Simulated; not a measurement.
SiGeC2 in space group P-4m2 (No. 115; Si on 1a, C on 2g, Ge on 1c) at seven volumes, plane-wave PAW PBEsol, shape and atoms relaxed at each. One row is withheld.

```
V (Å³/atom)  P (GPa)
-----------  -------
10.091         23.28
10.423             ?
10.756          6.60
11.089         -0.01
11.421         -5.68
11.754        -10.54
12.087        -14.70
```

Question: Fit the shown pressures and predict the withheld one.

Answer: P = (3/2)B₀(x^(7/2) − x^(5/2))[1 + (3/4)(B′ − 4)(x − 1)] with x = (V₀/V)^(2/3). Least squares on the six rows gives V₀ = 11.088 Å³/atom, B₀ = 204 GPa, B′ = 4.11. At V = 10.423, x = 1.0421 and P = 14.33 GPa. The run itself gave 14.30 GPa.

The start of the workflow was typed in or built on a structure type; neither database checked (COD, Materials Project) lists it. Whether it is the stable phase at ambient conditions was not checked. Symmetry was held in the PBEsol relaxation; of distortions, only those at the zone centre were tested.

Potentials: the earlier of the program's two PAW sets. The files were generated under PBE; for other functionals the program regenerates the frozen cores, and for LDA and PBEsol the local potential too.
